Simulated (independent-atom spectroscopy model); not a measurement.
**X-ray reflectivity of InSb / TiN / C / Ni / InP**

Model calculation of the specular X-ray reflectivity by Parratt recursion with Névot-Croce roughness and Henke factors; no beam divergence or background; θ is the grazing angle of incidence, not 2θ. Photon energy 8047.8 eV; layers from the top.

| layer | density (g/cm³) | thickness (nm) | roughness of its top (nm) |
| --- | --- | --- | --- |
| InSb | 4.96 | 6.08 | 0.8 |
| TiN | 4.95 | 23.3 | 0.13 |
| C | 1.97 | 3.16 | 0.23 |
| Ni | 8.04 | 3.72 | 0.95 |
| InP | 4.81 | substrate | 0.19 |

(θ (°), log₁₀ R): (0.080, -0.03), (0.110, -0.04), (0.140, -0.05), (0.170, -0.06), (0.200, -0.08), (0.230, -0.10), (0.260, -0.14), (0.290, -0.21), (0.320, -0.58), (0.350, -0.98), (0.380, -1.65), (0.410, -1.08), (0.440, -1.75), (0.470, -1.78), (0.500, -1.28), (0.530, -1.55), (0.560, -2.34), (0.590, -1.66), (0.620, -1.53), (0.650, -1.91), (0.680, -2.57), (0.710, -2.00), (0.740, -1.89), (0.770, -2.23), (0.800, -3.07), (0.830, -2.61), (0.860, -2.41), (0.890, -2.69), (0.920, -3.64), (0.950, -3.68), (0.980, -3.28), (1.010, -3.51), (1.040, -4.10), (1.070, -4.33), (1.100, -5.08), (1.130, -4.39), (1.160, -3.71), (1.190, -3.66), (1.220, -4.12), (1.250, -4.25), (1.280, -3.66), (1.310, -3.56), (1.340, -3.86), (1.370, -4.57), (1.400, -4.12), (1.430, -3.87), (1.460, -4.04), (1.490, -4.78), (1.520, -5.59), (1.550, -4.78)

The reflectivity stays below one half from 0.32° on. Away from its ends the grid shows 10 minima deeper than 0.02 in log₁₀ R, and log₁₀ R is -4.8 at 1.55°.
